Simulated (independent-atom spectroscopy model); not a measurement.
X-ray reflectivity of SiC / SiO₂

Simulated: specular X-ray reflectivity by Parratt recursion with Névot-Croce roughness and Henke factors; no beam divergence or background; θ is the grazing angle of incidence, not 2θ. Photon energy 10000 eV; layers from the top.

```
layer  density (g/cm³)  thickness (nm)  roughness of its top (nm)
  SiC             3.09            3.64                       0.95
 SiO₂              2.2       substrate                       0.32
```

```
θ (°)  log₁₀ R
  0.1    -0.01
 0.15    -0.01
  0.2    -0.81
 0.25    -1.33
  0.3    -1.67
 0.35    -1.95
  0.4    -2.19
 0.45    -2.42
  0.5    -2.65
 0.55    -2.88
  0.6    -3.12
 0.65    -3.36
  0.7    -3.63
 0.75    -3.92
  0.8    -4.26
 0.85    -4.65
  0.9    -5.15
 0.95    -5.91
    1    -8.99
 1.05    -6.17
  1.1    -5.75
 1.15    -5.57
  1.2    -5.50
 1.25    -5.49
  1.3    -5.52
 1.35    -5.57
  1.4    -5.66
 1.45    -5.75
  1.5    -5.86
 1.55    -5.98
  1.6    -6.10
 1.65    -6.21
  1.7    -6.32
 1.75    -6.42
  1.8    -6.51
 1.85    -6.59
  1.9    -6.66
 1.95    -6.73
    2    -6.80
 2.05    -6.86
  2.1    -6.93
 2.15    -6.99
  2.2    -7.06
 2.25    -7.13
  2.3    -7.20
 2.35    -7.27
  2.4    -7.34
 2.45    -7.41
  2.5    -7.48
 2.55    -7.55
```

The reflectivity stays below one half from 0.2° on. Away from its ends the grid shows 1 minimum deeper than 0.02 in log₁₀ R, and log₁₀ R is -7.5 at 2.55°.
